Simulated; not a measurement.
WO₃:
Space group P4/nmm, origin choice 1 (No. 129); a = b = 5.3146 Å, c = 3.9329 Å, α = β = γ = 90.00°

```tsv
atom	site	symmetry	x	y	z
W	2c	4mm	0.0000	0.5000	0.0644
O	2c	4mm	0.5000	0.0000	0.4894
O	4d	..2/m	0.2500	0.2500	0.0000
```

This is the PBEsol-relaxed structure.

Task: All from PBEsol (plane waves, PAW), unless another level is named. Predict the Bader charges.

Result: W +3.04, O -1.04 to -0.96 e.

Task: And the Born charges (a third of the trace)?

Result: W +10.23, O -3.85 to -2.53 e.

Task: Next, the electronic dielectric constant ε∞ (DFPT)?

Result: 7.81 (xx = yy), 4.84 (zz).

The first step of the workflow began from a Materials Project structure, measured or hypothetical; the Crystallography Open Database files this formula in space group No. 129, but the cells were not matched. Whether it is the stable phase at ambient conditions was not checked. Symmetry was held in the PBEsol relaxation; whether a distortion lowers the energy is not shown. No spin polarisation was allowed. No Hubbard U is applied. Scalar-relativistic: spin–orbit coupling is off unless named, which matters more the heavier the elements.

Potentials: the later of the program's two PAW sets.
